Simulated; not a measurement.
A starting guess for BeSnN₂:

```xyz
4
Lattice="1.4759 0.8521 4.8871 -1.4759 0.8521 4.8871 0.0000 -1.7043 4.8871" Properties=species:S:1:pos:R:3 pbc="T T T"
Be     0.0000     0.0000     0.0000
Sn     0.0000     0.0000     7.3306
N      0.0000     0.0000    11.1210
N      0.0000     0.0000     3.5403
```

Q: What pressure and largest force component does DFT-PBE+D3(BJ) with PAW potentials find here?

A: 36.2 GPa and 5.74 eV/Å.

Q: Cell and atoms are relaxed under the start's symmetry. What changes?

A: The volume grows by 3.9 % and the energy changes by -366 meV/atom; space group R-3m. Structure at the end of this first relaxation, on a 9×9×9 k-mesh:
```xyz
4
Lattice="1.5200 0.8776 4.7884 -1.5200 0.8776 4.7884 0.0000 -1.7552 4.7884" Properties=species:S:1:pos:R:3 pbc="T T T"
Be     0.0000     0.0000     0.0000
Sn     0.0000     0.0000     7.1826
N      0.0000     0.0000    10.6657
N      0.0000     0.0000     3.6995
```

The start of the workflow was typed in or built on a structure type; neither database checked (COD, Materials Project) lists it. Its standing as an ambient phase is unchecked. The PBE+D3(BJ) relaxation kept the symmetry of its start; whether a distortion lowers the energy is not shown. Scalar-relativistic: spin–orbit coupling is off unless named, which matters more the heavier the elements.

Potentials: the later of the program's two PAW sets.
